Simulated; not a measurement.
GeN: a first pass over candidate cells

All numbers below come from an electronic-structure code, DFT PBE, scalar-relativistic, plane waves, PAW. Each cell gets a short relaxation within its symmetry: 420 eV, a coarse mesh through Γ, smearing of 0.2 eV, at most 16 steps to 0.08 eV/Å and 0.8 GPa. No spin polarisation. Energies are free energies per atom, good to about 0.1 eV/atom between metallic cells, end volumes are rough, and groups of ends are read at 0.1 Å.

The candidates are structure types from databases with the species swapped, cells proposed by chemical analogy and random cells on Wyckoff sites, with guessed sizes.

```csv
#,made from,sites,V start (Å³/atom)
1,random sites (P-6m2),Ge 1a; N 1e,17.7
2,ScIr cell (Pm-3m),Ge 1a; N 1b,14.9
3,VIr cell (Cmmm),Ge 4g; N 4j,14.4
4,random sites (P4/mmm),Ge 1d; N 1a,15.3
5,random sites (P2/m),Ge 1g; N 1d,14.7
6,NiS cell (P6_3mc),Ge 2a; N 2b,12.2
7,proposed by analogy (P4/nmm),"Ge 2c, 2c; N 2c, 2b",13.9
8,random sites (R-3m),"Ge 6c; N 3b, 3a",17.7
9,random sites (I4/mmm),"Ge 4c, 4e; N 8j",16.6
10,random sites (Pmc2_1),Ge 2b; N 2a,14.9
11,SnP cell (I4mm),Ge 2a; N 2a,13.4
12,random sites (C222_1),Ge 8c; N 8c,16.5
13,random sites (Imma),Ge 4e; N 4e,15.1
14,random sites (Cmm2),Ge 2a; N 2b,16.3
15,random sites (Pma2),"Ge 2c, 2c; N 2a, 2c",17.5
16,SrPb cell (Cmcm),Ge 4c; N 4c,17.2
17,random sites (Fm-3m),Ge 4b; N 4a,17.3
18,PbS cell (Aem2),Ge 4c; N 4c,19.7
19,MnSe cell (F-43m),Ge 4a; N 4c,17.7
20,random sites (Fd-3m),"Ge 16d; N 8b, 8a",14.8
21,ZnO cell (P4_2/mnm),Ge 4g; N 4f,15.5
22,GaAs cell (F-43m),Ge 4a; N 4d,15.7
23,proposed by analogy (P-3m1),Ge 2c; N 2d,13.9
24,proposed by analogy (P6_3/mmc),Ge 4f; N 4f,14.0
25,random sites (P-6m2),Ge 1a; N 1c,16.0
26,HgO cell (Imm2),Ge 2a; N 2b,13.2
27,AlN cell (P6_3mc),Ge 2b; N 2b,12.0
28,PRu cell (Pnma),Ge 4c; N 4c,12.0
29,random sites (P4/mmm),Ge 1b; N 1a,17.3
30,AgO cell (C2/c),Ge 4c; N 4e,13.4
31,FeO cell (R-3m),Ge 3a; N 3b,14.6
32,proposed by analogy (R-3m),Ge 6c; N 6c,13.9
33,random sites (P6mm),Ge 1a; N 1a,17.7
34,proposed by analogy (Pnnm),Ge 4g; N 4g,14.1
35,KTe cell (P6_3/mmc),"Ge 4f; N 2c, 2a",17.8
36,random sites (Aem2),Ge 4c; N 4a,15.9
37,TiNi cell (P2_1/m),Ge 2e; N 2e,16.5
```

**Question.** What does the screen give?

**Answer.** The lowest end, though stopped early, has space group Pnnm (No. 58) and 15.0 Å³/atom; only candidate 34 reaches it. The lowest start before relaxing, candidate 24, ends close behind. 1 other end lies within 0.1 eV/atom of it, so the top isn't resolved yet.

```csv
#,E start (eV/atom),E end (eV/atom),end group,V end (Å³/atom),finished,same end as
34,0.68,0.00,Pnnm,15.0,stopped early,-
24,0.10,0.09,P6_3/mmc,14.3,yes,-
32,0.11,0.10,R-3m,14.4,yes,-
23,0.12,0.10,P-3m1,15.1,yes,-
7,0.83,0.38,P4/nmm,12.5,yes,-
12,3.51,0.39,C222_1,16.2,stopped early,-
27,0.64,0.41,P6_3mc,13.8,yes,-
26,0.68,0.41,Imm2,12.7,yes,-
21,0.54,0.42,P4_2/mnm,13.1,yes,-
6,0.82,0.46,P6_3mc,13.2,yes,-
22,0.58,0.52,F-43m,13.9,yes,-
11,0.64,0.53,I4mm,11.7,yes,-
16,2.17,0.53,Cmcm,11.7,yes,-
19,0.74,0.54,F-43m,14.0,yes,22
18,0.64,0.55,Aem2,16.1,yes,-
37,1.87,0.55,P2_1/m,13.1,stopped early,-
15,2.03,0.56,Pma2,13.1,stopped early,-
36,1.47,0.59,P4/nmm,15.3,yes,-
30,0.90,0.61,Fm-3m,11.3,yes,-
1,0.83,0.62,P-6m2,14.3,yes,-
31,0.91,0.62,Fm-3m,11.3,yes,30
17,1.31,0.62,Fm-3m,11.3,yes,30
25,0.65,0.63,P-6m2,14.6,yes,1
35,2.16,0.66,P6_3/mmc,11.5,yes,-
10,2.73,0.73,Pmma,13.1,yes,-
28,1.17,0.73,P6_3/mmc,11.0,yes,-
14,2.33,0.75,P4/mmm,13.9,yes,-
13,1.73,0.79,Imma,16.5,stopped early,-
3,1.84,0.97,Cmmm,18.4,yes,-
8,2.27,0.99,R-3m,15.4,stopped early,-
5,2.03,1.00,P4/mmm,11.3,stopped early,-
9,2.19,1.11,I4/mmm,19.1,yes,-
33,2.07,1.32,P6/mmm,18.5,yes,-
2,1.62,1.33,Pm-3m,11.2,yes,-
4,1.67,1.33,Pm-3m,11.2,yes,2
29,1.87,1.34,P4/mmm,20.9,stopped early,-
20,3.36,2.57,Fd-3m,24.7,yes,-
```

Energies count from the lowest end; groups are read at 0.1 Å. Cells stopped early, at the step cap or the time limit, are upper bounds. Ends are matched loosely, so a merged end can be a slightly distorted copy, and ends listed apart can be strained forms of one structure.

No dispersion correction is applied, so the spacing and binding between layers, chains or molecules are poorly described (P6_3/mmc, R-3m, P-3m1, P4/nmm), and this can change margins and order among such cells. The runs shown took about 22 CPU minutes on Intel(R) Xeon(R) Platinum 8259CL CPU @ 2.50GHz (Skylake/Cascade Lake), a shared host. Some candidate types were left out of the draw beforehand, so a known form may be missing.
